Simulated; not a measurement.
The relaxed structure here is a generated cell of VSi2: the first start was made by a random draw of sites in a space group, and the end was not matched to a known phase here, so it may be hypothetical.

One stationary structure of VSi2. Space group Fm-3m (No. 225). Level of theory: r2SCAN (plane waves to 500 eV, PAW, scalar-relativistic).

Space group Fm-3m (No. 225); a = b = c = 9.010 Å, α = β = γ = 90.00°

```
atom  site  symmetry       x       y       z
----  ----  --------  ------  ------  ------
Si     24d      m.mm  0.0000  0.2500  0.2500
V       8c      -43m  0.2500  0.2500  0.2500
V       4b      m-3m  0.5000  0.5000  0.5000
```
(The calculation used a cell of 9 atoms; values per cell refer to that cell.)

For VSi2, the volume per atom is 20.32 Å³. The band gap is no gap (metallic), the density of states at the Fermi level is about 0.49 states/eV/atom (0.05 eV Fermi–Dirac broadening, 9×9×9 k-mesh) and the magnetic moment comes out as net 0.32 μB/atom, ferrimagnetic. The shortest distances is Si–V 2.25 Å; Si–Si 3.19 Å and the k-mesh is 9×9×9.

Spin state reached: ferrimagnetic (net 0.32 μB/atom), from parallel starting moments; other spin orders were not run from this start. The program's look for a lower electronic state was skipped, cut short or left open in this run.

The run could not lose the symmetry of its start: the end is stationary, and may be a saddle point rather than a minimum.

All atoms sit on sites fixed by symmetry, so only the cell could relax.
